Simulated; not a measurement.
Simulated powder pattern, Fe Kα, λ = 1.93735 Å (kinematic, ideal powder, no thermal factors, no anomalous dispersion; the 30 strongest lines at most, above 1 %, up to 2θ = 90°):

```csv
2θ (°),d (Å),I/Imax (%)
28.89,3.884,3.3
30.23,3.714,1.0
34.66,3.252,100
48.96,2.338,37
50.70,2.263,38
57.85,2.003,4.3
59.40,1.955,3.0
59.85,1.942,6.1
62.87,1.857,20
73.14,1.626,12
78.44,1.532,3.6
80.47,1.500,1.8
82.20,1.474,16
84.87,1.436,19
```

The pattern belongs to a structure relaxed with plane-wave PAW PBEsol.

The compound is Bi.

Problem. Give the crystal system and the lattice parameters.

Solution. trigonal, R-3m; a = 4.525 Å, c = 11.651 Å.

Symmetry was held in the PBEsol relaxation. Axis ratios of metals converge slowly with the k-mesh, so a and c are less sure than the volume. Scalar-relativistic: spin–orbit coupling is off unless named, which matters more the heavier the elements.

Potentials: the earlier of the program's two PAW sets. The files were generated under PBE; for other functionals the program regenerates the frozen cores, and for LDA and PBEsol the local potential too.
